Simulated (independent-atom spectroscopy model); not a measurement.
Simulated survey. Each area is atoms × Dirac-Hartree-Slater cross section × dipole angular factor (unpolarised light) × TPP-2M mean free path, with flat transmission and tabulated elemental binding energies, so there are no chemical shifts. The TPP-2M gap parameter is set to 0, which shortens the paths if the solid is an insulator. Listed are full shells bound by more than 14 eV, with kinetic energy above 150 eV and area above 1 % of the strongest (a doublet is listed only if both partners pass the cuts on binding and kinetic energy, and then whole if its stronger partner passes 1 %); Auger lines and the 2s levels of N, O and F are left out, and shallow levels are bands in real solids. Conditions: photon energy 1486.7 eV, 90° between source and analyser; density 3.701 g/cm³.

Q: Every element of the compound shows at least one peak. Which elements are present, and in what ratio?

```tsv
binding energy (eV)	relative intensity
15.3	4.6
16.3	2.4
22.7	1.1
30.5	3.0
35.5	4.8
37.6	2.5
63.2	2.6
77.5	16.0
79.8	11.1
112.0	24.3
113.0	16.7
161.3	13.5
172.4	6.6
227.9	25.6
231.1	17.7
232.3	5.7
239.1	39.9
248.7	20.4
326.7	17.9
394.0	26.9
411.6	13.5
506.3	10.5
685.4	100.0
726.6	73.0
740.5	49.6
1003.0	27.4
1071.0	11.4
1211.0	6.8
```

In this model the signal per atom, relative to the largest, is 0.273 for the peak at 239.1, 1.00 for the peak at 726.6, 0.368 for the peak at 394.0, 0.228 for the peak at 685.4.

A: CsRb₂MoF₆. Assignments: 15.3 Rb 4p3/2, 16.3 Rb 4p1/2, 22.7 Cs 5s, 30.5 Rb 4s, 35.5 Mo 4p3/2, 37.6 Mo 4p1/2, 63.2 Mo 4s, 77.5 Cs 4d5/2, 79.8 Cs 4d3/2, 112.0 Rb 3d5/2, 113.0 Rb 3d3/2, 161.3 Cs 4p3/2, 172.4 Cs 4p1/2, 227.9 Mo 3d5/2, 231.1 Mo 3d3/2, 232.3 Cs 4s, 239.1 Rb 3p3/2, 248.7 Rb 3p1/2, 326.7 Rb 3s, 394.0 Mo 3p3/2, 411.6 Mo 3p1/2, 506.3 Mo 3s, 685.4 F 1s, 726.6 Cs 3d5/2, 740.5 Cs 3d3/2, 1003.0 Cs 3p3/2, 1071.0 Cs 3p1/2, 1211.0 Cs 3s. Intensity over signal per atom gives Rb 39.9/0.273 ≈ 150, Cs 73.0/1.00 ≈ 73, Mo 26.9/0.368 ≈ 73, F 100.0/0.228 ≈ 440, in the ratio 2 : 1 : 1 : 6.
